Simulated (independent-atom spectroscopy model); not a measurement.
Electron backscattering and penetration of Eu₃In

Material: Eu₃In, density 6.997 g/cm³ (from a DFT-relaxed cell). Monte Carlo simulation with 6000 electron tracks, free-atom Dirac elastic cross sections and the Joy-Luo stopping power; no straggling, secondaries or channelling.

Beam tilt 0° from the normal.

```
beam (keV)  backscatter coefficient  mean exit energy / beam energy  depth holding 99 % of tracks (nm)  median deposition depth (nm)  radius holding 90 % of exits (nm)
         2                     0.41                            0.73                                 51                            14                                 21
        10                     0.42                            0.76                                470                           140                                230
        15                     0.44                            0.76                                870                           250                                440
```

Run: 0.92 s of CPU time on 1 thread of Intel(R) Xeon(R) Processor @ 2.60GHz (shared host), peak memory 0.87 GiB.
